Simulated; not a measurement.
Single point with r2SCAN, no spin polarisation. Cutoff 500 eV, PAW datasets, 6×7×7 Γ-centred k mesh, fermi-dirac filling (width 0.0225 eV).

Computed maps in the lattice plane spanned by a (left to right, 5.53 Å, 17 points from zero) and c (bottom to top, 4.91 Å, 15 points from zero), 90° apart, at height 0.000 along b. The fields are smooth PAW ones with compensation charges, not the true ones near nuclei.

Valence density. Digits on a logarithmic scale: 0 up to 0.03 e/Å³, each further digit a factor of 1.6, 9 from 1.3 e/Å³ up:
```
55556655555566555
77655556776555567
99865579999755689
99975689999865799
99975699999965799
99975689999865799
99864579999754689
77654556776554567
55556655555566555
45689976556799865
56899997557999986
56999998668999996
56999998668999996
56899997557999986
45689975555799865
```

**Question.** The cell is AgPd3. Which atoms lie within 0.2 Å of this plane, and where (fractions of a and c)?

**Answer.** Ag at (0.00, 0.67), Pd at (0.50, 0.67), Pd at (0.25, 0.17), Pd at (0.75, 0.17). The whole cell:
```
Ag Pd
1.0
     5.53063    0.00000    0.00000
     0.00000    4.59984    0.00000
     0.00000    0.00000    4.91371
Ag Pd
2 6
Cartesian
  0.0000 0.0000 3.2774
  2.7653 2.2999 1.6363
  0.0000 2.2999 1.6363
  2.7653 0.0000 3.2774
  1.3827 0.0000 0.8206
  4.1480 0.0000 0.8206
  4.1480 2.2999 4.0931
  1.3827 2.2999 4.0931
```

Origin: a known structure type with other elements, at an estimated volume, so it need not be a known compound. Caveats: many states at the Fermi level without spin polarisation, so a magnetic state may lie lower.

Run time: the run behind this (8 atoms in its input) took 3.4 min on one thread (processor not recorded). The program was a development build.
